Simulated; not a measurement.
O (α-O2), relaxed with PBE (plane waves, PAW): a = 4.626 Å, b = 3.896 Å, c = 4.643 Å, α = γ = 90.00°, β = 112.45°.

| Quantity | Result |
|---|---|
| gap (eV) | 1.89 |
| spin order and moments (μB) | antiferromagnetic; net 0.00 per atom; largest site about 1.0 |

Task: The same phase is relaxed and computed with PBE+D3(BJ) in the same code. What are the cell and these values now?

Result: a = 4.0935 Å, b = 3.6619 Å, c = 4.3977 Å, α = 90.00°, β = 114.73°, γ = 90.00°.

- gap (eV) = 1.63
- spin order and moments (μB) = antiferromagnetic; net 0.00 per atom; largest site about 0.9

Spin orders computed, not proven ground states: O, α-O2 with PBE antiferromagnetic; O, α-O2 with PBE+D3(BJ) antiferromagnetic. Gas or liquid at ambient conditions: O, α-O2. Weakly bound layers, chains or molecules computed without a dispersion correction, so cells and soft constants are ill determined: O, α-O2 with PBE. All cells were relaxed under the symmetry of their starts (and spin orders); stability against distortions was not tested throughout.

Potentials: the later of the program's two PAW sets.

The program is a plane-wave DFT code.
